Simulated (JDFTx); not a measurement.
HfH2(110) slab cut from bulk HfH2 (space group I4/mmm, indices of the conventional cell, lattice of the Materials Project entry mp-27731, not re-optimised): 11 atoms in 7 planes, a 1x1 cell of 10.50 Å² (|a| = 3.254, |b| = 3.254 Å), 7.0 Å between the outermost planes, H outermost, slab composition Hf3H8, cell height 23.3 Å, 6×6×1 k mesh, Fermi smearing 0.01 Ha, no spin polarisation. Whether this polymorph is the ambient one wasn't checked. Neither spin polarisation nor a larger cell was tried.

Profiles through the double layer of this slab, charged, in SCCS (g09 parameters), water, 1 M NaF; PBE, GBRV ultrasoft potentials, plane waves to 20/100 Ha, a modified build of JDFTx. z is the height above the outermost atoms, φ the plane-averaged electrostatic potential energy of an electron (zero in the bulk liquid), ρ_b the bound charge of solvent and ions, s the cavity shape function (0 in the solid, 1 in the liquid).

```
z (Å)  n (e/Å³)     s  φ (eV)  ρ_b (10⁻³ e/Å³)
-----  --------  ----  ------  ---------------
0.93     0.0332  0.00  -0.305             0.06
1.39     0.0081  0.00   0.021             1.14
1.86     0.0020  0.29   0.015             2.36
2.33     0.0005  1.00   0.013             0.65
2.79     0.0001  1.00   0.011             0.16
3.26     0.0000  1.00   0.009             0.05
3.72     0.0000  1.00   0.008             0.02
4.19     0.0000  1.00   0.007             0.01
4.66     0.0000  1.00   0.006             0.00
5.12     0.0000  1.00   0.005             0.00
5.59     0.0000  1.00   0.004             0.00
6.05     0.0000  1.00   0.004             0.00
6.52     0.0000  1.00   0.003             0.00
6.99     0.0000  1.00   0.003             0.00
7.45     0.0000  1.00   0.002             0.00
7.92     0.0000  1.00   0.002             0.00
```

Task: Is the electrode positively or negatively charged, and roughly by how much?

Result: Negatively: σ = -3.4 μC/cm² per face. The liquid's bound charge is of the opposite sign overall, and far from the surface φ decays with the screening length (3.0 Å).
